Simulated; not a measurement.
Two structure types, many compounds: NbAs type, I4₁md against rock salt

A short materials screen. The same compounds were relaxed in two structure types, A (NbAs type, I4₁md) and B (rock salt). The sign of the energy difference maps which chemistry favours which net.

The reference row is TaSi. Energies compare within a row alone.

Data:

Levels of theory: energies: PBE, total energy at 0 K with the change to a 700 eV cutoff added (comparable within one formula alone); volumes: PBE, relaxed cell; gaps, gap of B: PBE; electronegativity spread: pymatgen's element table; height above the lowest phase: PBE, against the lowest phase of the formula computed here.

Working rules: ΔE = E(B) − E(A); volume change = V(B)/V(A) − 1; shift = ΔE − ΔE_ref.

| crystal | E of A (eV/atom) | E of B (eV/atom) | V of A (Å³/atom) | V of B (Å³/atom) | gap of A (eV) | gap of B (eV) | electronegativity spread (Pauling) | lower of the two above the lowest phase (meV/atom) | E(B) − E(A) (meV/atom) | volume change (%) | ΔE against the reference (meV/atom) |
|---|---|---|---|---|---|---|---|---|---|---|---|
| VGe | −3603.688 | −3603.599 | 15.66 | 15.82 | 0.00 | 0.00 | 0.38 | 224 | 89.0 | 1.0 | −8 |
| TaSi, reference | −5284.179 | −5284.082 | 17.11 | 17.07 | 0.00 | 0.00 | 0.40 | 129 | 97.0 | −0.2 | 0 |
| HfN | −8053.944 | −8054.348 | 12.11 | 11.76 | 0.00 | 0.00 | 1.74 | 0 | −404.0 | −2.9 | −501 |
| TaN | −5159.236 | −5158.960 | 10.93 | 10.77 | 0.57 | 0.00 | 1.54 | 0 | 276.0 | −1.5 | 179 |
| TiC | −1375.424 | −1376.138 | 10.68 | 10.17 | 0.00 | 0.00 | 1.01 | 0 | −714.0 | −4.8 | −811 |

Model phases, started by placing the elements on a structure type or from a typed cell, with no claim that they are known: VGe; TaSi; TaN. Runs started from generated or typed cells of the structure named: HfN (for some of its values); TiC (for some of its values). Rock salt is the known form of HfN and TiC; their NbAs-type cells are hypothetical. Of the phases: cubic TaN is an ideal cell held by symmetry, the hexagonal forms being the stable ones and real cubic films off stoichiometry. Dynamically unstable, with imaginary phonons beyond 50i cm⁻¹ at the level named: rock-salt TaN (PBE). Magnetic states: VGe ferromagnetic, as set for this run. No gap (0.00) means none at this level, which can close a small real gap. Spin–orbit coupling is left out unless named.

Worked example:

Arithmetic for VGe:

- ΔE = 1000 × (−3603.599 − (−3603.688)) = 89.0 meV/atom
- volume change: 100 × (15.82/15.66 − 1) = 1.0 %
- ΔE against the reference: (89.0) − (97.0) = −8 meV/atom

Result:

Ranking by ΔE, most in favour of B first: TiC (−714.0 ± 6.9), HfN (−404.0 ± 6.9), VGe (89.0 ± 6.9) ≈ TaSi (97.0 ± 6.9), TaN (276.0 ± 6.9). The ± follows from allowances picked for this note (energies 0.004 eV/atom, energies 0.004 eV/atom, 4 meV/atom on the figure itself), carried to first order and added in quadrature; ≈ joins neighbours closer than their two ± added in quadrature.

A is lower for VGe, TaSi, TaN; B is lower for HfN, TiC.

Caveats:

Phases never computed could lie lower: the 0 for TaN ranks its NbAs-type cell among the phases computed here alone, and doesn't make it the stable form. Vibrational terms are left out. Caveats that name a compound hold for one or both of its types. Rows are a sample of the formulas computed in both types, kept where one of the types is near the lowest computed phase for half the rows or more. Limits of the draw: compounds alone, the lowest cell of each type. As a rule kept out of such tables: 4f compounds, open-shell compounds run without a Hubbard term, cells close to a higher symmetry, and runs set to a pressure or over 12 % in volume from the crystal's fullest run.
